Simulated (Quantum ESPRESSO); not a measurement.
## Kohn-Sham bands of BN (P-6m2)

```
BN
1.0
    2.50223     0.00000     0.00000
   -1.25112     2.16699     0.00000
    0.00000     0.00000     6.76565
B N
2 2
Direct
  0.00000   0.00000   0.00000
  0.33333   0.66667   0.50000
  0.33333   0.66667   0.00000
  0.66667   0.33333   0.50000
```

Structure: Materials Project mp-604884, symmetrised, not relaxed again. Not found in the COD (Crystallography Open Database) copy used, which has the formula in other groups; not checked further. Level: PBEsol, no spin polarisation, no spin-orbit coupling; pw.x of Quantum ESPRESSO at 68 Ry with PseudoDojo potentials, 12×12×4 k-points, Wannier90. Density: 18×18×6 mesh, cold smearing 0.01 Ry. The cell is built of weakly bound layers, chains or molecules, whose nearest atoms lie 3.38 Å apart. Database cells relaxed without dispersion often hold them too far apart, which can enlarge gaps and weakens couplings between them; spacing and stacking were not compared with the measured crystal.

Energies are relative to the valence-band maximum; weights are on the orthonormalised atomic waves of the pseudopotential files, averaged over the group. 16 electrons a cell are treated as valence.

```
bands  from (eV)  to (eV)  filling  weight on atomic waves
-----  ---------  -------  -------  ----------------------
1–2       -17.80   -13.89   filled                     [?]
3–8        -9.03     0.00   filled                     [?]
```

Which atomic shells make up each group?


- 1–2, weight on atomic waves: N 2s 53 %, B 2p 29 %, B 2s 13 %
- 3–8, weight on atomic waves: N 2p 69 %, B 2p 23 %, B 2s 6 %

The Kohn-Sham gap over both meshes and the path is 4.32 eV.
